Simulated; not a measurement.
Given:

TiS₂:
Space group P-3m1 (No. 164); a = b = 3.360 Å, c = 5.521 Å, α = β = 90.00°, γ = 120.00°

```
atom  site  symmetry       x       y       z
----  ----  --------  ------  ------  ------
S       2d       3m.  0.3333  0.6667  0.2587
Ti      1a      -3m.  0.0000  0.0000  0.0000
```

This is the PBE+D3(BJ)-relaxed structure.

Problem. All from DFT-PBE+D3(BJ) with PAW potentials, unless another level is named. Estimate the electronic character.

Solution. metallic (no gap).

Problem. Give the formation energy from the elements (no fitted shifts).

Solution. -1.34 eV/atom.

Problem. Give the density of states at the Fermi level.

Solution. 0.14 states/eV per atom (mean over ±0.08 eV).

The PBE+D3(BJ) relaxation kept the symmetry of its start. The run is not spin-polarised. The references are the lowest solids computed at this level, not always the standard phases.

Potentials: the earlier of the program's two PAW sets.
